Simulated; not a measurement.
NF3 on a (110) slab of SiC (F-43m (No. 216)), 4 planes, outer planes SiC (top) and SiC (bottom), its top face closed with H, its bottom face closed with H, 1 a cell of 53.5 Å², relaxed and still whole (its atoms last):

```yaml
crystal:
  lattice:
    - [6.15000, 0.00000, 0.00000]
    - [0.00000, 8.69741, 0.00000]
    - [0.00000, 0.00000, 25.47251]
  atoms:
    - { symbol: Si, position: [0.25000, 0.75000, 0.36022] }
    - { symbol: Si, position: [0.25000, 0.25000, 0.36022] }
    - { symbol: Si, position: [0.75000, 0.75000, 0.36022] }
    - { symbol: Si, position: [0.75000, 0.25000, 0.36022] }
    - { symbol: C, position: [0.50000, 0.12500, 0.36022] }
    - { symbol: C, position: [0.50000, 0.62500, 0.36022] }
    - { symbol: C, position: [0.00000, 0.12500, 0.36022] }
    - { symbol: C, position: [0.00000, 0.62500, 0.36022] }
    - { symbol: Si, position: [0.50000, 0.50000, 0.42058] }
    - { symbol: Si, position: [0.50000, 0.00000, 0.42058] }
    - { symbol: Si, position: [0.00000, 0.50000, 0.42058] }
    - { symbol: Si, position: [0.00000, 0.00000, 0.42058] }
    - { symbol: C, position: [0.75000, 0.87500, 0.42058] }
    - { symbol: C, position: [0.75000, 0.37500, 0.42058] }
    - { symbol: C, position: [0.25000, 0.87500, 0.42058] }
    - { symbol: C, position: [0.25000, 0.37500, 0.42058] }
    - { symbol: Si, position: [0.75000, 0.24965, 0.48082] }
    - { symbol: Si, position: [0.75000, 0.74970, 0.48089] }
    - { symbol: Si, position: [0.24999, 0.24960, 0.48088] }
    - { symbol: Si, position: [0.25000, 0.74974, 0.48089] }
    - { symbol: C, position: [0.00002, 0.62521, 0.48104] }
    - { symbol: C, position: [0.99997, 0.12515, 0.48105] }
    - { symbol: C, position: [0.49997, 0.62521, 0.48103] }
    - { symbol: C, position: [0.50002, 0.12515, 0.48105] }
    - { symbol: Si, position: [0.99994, 0.99929, 0.54111] }
    - { symbol: Si, position: [0.00002, 0.49914, 0.54101] }
    - { symbol: Si, position: [0.50005, 0.99929, 0.54111] }
    - { symbol: Si, position: [0.49996, 0.49915, 0.54101] }
    - { symbol: C, position: [0.24999, 0.37756, 0.54041] }
    - { symbol: C, position: [0.25000, 0.87775, 0.54043] }
    - { symbol: C, position: [0.74998, 0.37772, 0.54029] }
    - { symbol: C, position: [0.74999, 0.87765, 0.54044] }
    - { symbol: H, position: [0.25000, 0.84782, 0.31167] }
    - { symbol: H, position: [0.25000, 0.34782, 0.31167] }
    - { symbol: H, position: [0.75000, 0.84782, 0.31167] }
    - { symbol: H, position: [0.75000, 0.34778, 0.31165] }
    - { symbol: H, position: [0.50000, 0.05280, 0.32476] }
    - { symbol: H, position: [0.50000, 0.55281, 0.32475] }
    - { symbol: H, position: [0.00000, 0.05279, 0.32476] }
    - { symbol: H, position: [0.00000, 0.55281, 0.32475] }
    - { symbol: H, position: [0.99982, 0.09681, 0.58980] }
    - { symbol: H, position: [0.00047, 0.59672, 0.58968] }
    - { symbol: H, position: [0.50016, 0.09681, 0.58980] }
    - { symbol: H, position: [0.49944, 0.59676, 0.58966] }
    - { symbol: H, position: [0.25002, 0.30509, 0.57592] }
    - { symbol: H, position: [0.25000, 0.80515, 0.57591] }
    - { symbol: H, position: [0.74999, 0.30498, 0.57568] }
    - { symbol: H, position: [0.74998, 0.80509, 0.57592] }
    - { symbol: F, position: [0.92433, 0.36899, 0.70443] }
    - { symbol: N, position: [0.74755, 0.43238, 0.67738] }
    - { symbol: F, position: [0.57059, 0.36847, 0.70430] }
    - { symbol: F, position: [0.74696, 0.58351, 0.69602] }
```

Theory: DFT PBE+D3(BJ), scalar-relativistic, plane waves, PAW. Plane waves to 420 eV, a k mesh through Γ of 3×2×1 on the computed 52-atom cell and Gaussian smearing (0.05 eV); no spin polarisation. The cell repeats along c with a dipole correction in the vacuum.

It binds with 0.13 eV a molecule against the clean slab and the free molecule (no zero-point or thermal terms); its shortest contact is N–H 2.82 Å. Take first-order desorption with no barrier to adsorption, no reaction on the face and an assumed prefactor of 10^13 s⁻¹.

(1) How long does a molecule stay at 300 K?

(2) Where does its peak lie in a desorption experiment heated at 1 K/s?

(3) Is this physisorption or chemisorption?

Results:

(1) τ = ν⁻¹·exp(E/k_BT) with k_BT = 0.0259 eV: E/k_BT = 5.0, so τ ≈ 2×10^-11 s. At about one hit a site a second (10⁻⁶ mbar) the coverage is near τ × 1 s⁻¹, so a layer needs more than atmospheric pressure.

(2) The peak obeys E/(k_B·T_p²) = (ν/β)·exp(−E/k_BT_p). Solving gives T_p ≈ 50 K (E/k_BT_p = 30.4). An error of 0.1 eV in E moves it by about 38 K, and larger molecules have larger prefactors, which lowers it.

(3) The tightest contact, N–Si 3.84 Å, is 2.11 times the sum of covalent radii, and deformation and lateral interaction add up to 0.00 eV; under 0.01 e cross the plane between them. This is physisorption.

Wall-clock times, where recorded: PBE+D3(BJ) cell relaxation (2 atoms), 2.2 s on 2 threads; PBE+D3(BJ) single point (3 runs, 4 to 52 atoms), 2.6 to 27 s each on 4 threads; PBE+D3(BJ) relaxation (4 runs, 4 to 52 atoms), 12 s to 7.8 min each on 4 threads. They ran on Intel Xeon 6975P-C (Granite Rapids) or Intel Xeon Platinum 8488C (Sapphire Rapids). Launch command of the longest: `dft run input.yaml --threads 4 --pin off --max-ram 10240MiB --backend cpu --events-out ev --progress --plain --runs-dir out`. Each time covers all that its run computed. The hosts were shared with other jobs. The program was a development build.
